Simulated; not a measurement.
The cell whose phonons are given is a generated cell of SiNi: the first start was made by placing the elements on the sites of a structure type, and the end was not matched to a known phase here, so it may be hypothetical. Known forms of SiNi include space group No. 62.

Phonons of a relaxed structure of SiNi by density-functional perturbation theory (low response-accuracy setting, no LO–TO term) at Γ and zone-boundary points with q components 0 or ½ of the primitive reciprocal vectors. Method: PBEsol (plane waves to 420 eV, PAW, scalar-relativistic). Γ-centred k-mesh 12×12×12, Fermi–Dirac smearing 0.05 eV. The values are rounded to 5 cm⁻¹; in metals and narrow-gap cells they move by 10 % and more with mesh and smearing.

```
CELL_PARAMETERS angstrom
      4.79509     0.00000     0.00000
     -2.39754     4.15267     0.00000
      0.00000     0.00000     3.78540
ATOMIC_POSITIONS crystal
  Ni 0.50000 0.00000 0.00000
  Ni 0.50000 0.50000 0.00000
  Ni 0.00000 0.50000 0.00000
  Si 0.00000 0.00000 0.00000
  Si 0.33333 0.66667 0.50000
  Si 0.66667 0.33333 0.50000
```

Space group P6/mmm (No. 191), AFLOW prototype AB_hP6_191_f_ad (B35, as in CoSn).

```csv
q,wavenumbers (cm⁻¹; i marks imaginary)
Γ,"35i, 0 (×3), 115 (×2), 145, 200 (×2), 275 (×2), 280 (×2), 340 (×2), 410, 415, 420"
"M (½, 0, 0)","55, 100, 110, 115, 140, 165, 175, 210, 220, 225, 255, 275, 305, 310, 325, 375, 410, 415"
"A (0, 0, ½)","195i, 75i, 100 (×2), 110 (×2), 210 (×2), 220, 270 (×2), 285 (×2), 335 (×2), 340, 430, 465"
"L (½, 0, ½)","165i, 45, 70, 90, 155, 160, 205, 215, 245, 255, 275 (×2), 290, 305, 315, 335, 440, 450"
```

Q: What do these wavenumbers say about the structure?

A: It is dynamically unstable: imaginary modes at Γ (35i cm⁻¹), A (0, 0, ½) (195i cm⁻¹), L (½, 0, ½) (165i cm⁻¹).

Q: The atoms are displaced along the most unstable mode at A (0, 0, ½) (largest move 0.15 Å) and cell and atoms are relaxed. What results?

A: The pattern moves Ni by 0.05, Si by 1.00 (largest amplitude of each element, relative to the largest of all) and lowers the symmetry to P6/mmm (No. 191) in a cell of 12 atoms. On relaxation it does not go back: it reaches P6/mmm (No. 191), 0.08 eV/atom below the parent; volume -0.9 %.

SiNi is modelled in the hexagonal space group P6/mmm (No. 191), Pearson symbol hP12. Lattice parameters: a = 4.8076 Å, b = 4.8076 Å, c = 7.4637 Å, α = 90.00°, β = 90.00°, γ = 120.00°. Ni on 6i is coordinated by 4 Si at 2.317–2.333 Å and 2 Si at 2.483 Å and 4 Ni at 2.404 Å. Si1 on 2e sees 1 Si at 2.466 Å and 6 Ni at 2.483 Å. Si2 on 2c sees 6 Ni at 2.317 Å. Si3 on 2d is surrounded by 6 Ni at 2.333 Å and 3 Si at 2.776 Å. (Neighbours: up to the widest gap in distance over summed covalent radii, below 1.35, at either atom; cation-cation and far metal-metal contacts left out.)

Q: The atoms are displaced along the most unstable mode at L (½, 0, ½) (largest move 0.15 Å) and cell and atoms are relaxed. What results?

A: The pattern moves Ni by 0.06, Si by 1.00 (largest amplitude of each element, relative to the largest of all) and lowers the symmetry to Immm (No. 71) in a cell of 12 atoms. On relaxation it does not go back: it reaches Immm (No. 71), 0.08 eV/atom below the parent; volume -1.0 %.

SiNi is modelled in the orthorhombic space group Immm (No. 71), Pearson symbol oI24. Conventional cell: a = 4.811 Å, b = 7.468 Å, c = 8.310 Å, α = 90.00°, β = 90.00°, γ = 90.00°. Ni1 on 8k has 4 Si at 2.295–2.353 Å and 2 Si at 2.488 Å and 4 Ni at 2.402–2.406 Å. Ni2 on 4h has 4 Si at 2.329–2.345 Å and 2 Si at 2.472 Å and 4 Ni at 2.402 Å. Si1 on 4g is coordinated by 1 Si at 2.424 Å and 6 Ni at 2.472–2.488 Å. Si2 on 4i is coordinated by 6 Ni at 2.295–2.329 Å. Si3 on 4j has 6 Ni at 2.345–2.353 Å. (Neighbours: up to the widest gap in distance over summed covalent radii, below 1.35, at either atom; cation-cation and far metal-metal contacts left out.)
(The calculation used a cell of 12 atoms; values per cell refer to that cell.)

No spin polarisation in the result. A magnetic state may lie lower.
